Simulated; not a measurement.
B$_{2}$Ru in space group P6/mmm (No. 191; Ru on 1a, B on 2d) at seven volumes, plane-wave PAW PBEsol, shape and atoms relaxed at each. One row is withheld.

```
V (Å³/atom)  P (GPa)
-----------  -------
7.670          35.39
7.923          21.72
8.176              ?
8.429           0.00
8.681          -8.56
8.934         -15.86
9.187         -22.09
```

Problem. Fit the shown pressures and predict the withheld one.

Solution. Third-order Birch–Murnaghan: P = (3/2)B₀(x^(7/2) − x^(5/2))[1 + (3/4)(B′ − 4)(x − 1)] with x = (V₀/V)^(2/3). Least squares on the six rows gives V₀ = 8.429 Å³/atom, B₀ = 307.6 GPa, B′ = 4.21. At V = 8.176, x = 1.0205 and P = 10.00 GPa. The run itself gave 10.01 GPa.

A made-up cell: these elements were put on the sites of a structure type; neither database checked (COD, Materials Project) lists it. COD files the formula under space group No. 59. Whether it is the stable phase at ambient conditions was not checked. The PBEsol relaxation kept the symmetry of its start; its stability against distortions is not shown here. No spin polarisation was allowed.

Potentials: the earlier of the program's two PAW sets. The files were generated under PBE; for other functionals the program regenerates the frozen cores, and for LDA and PBEsol the local potential too.
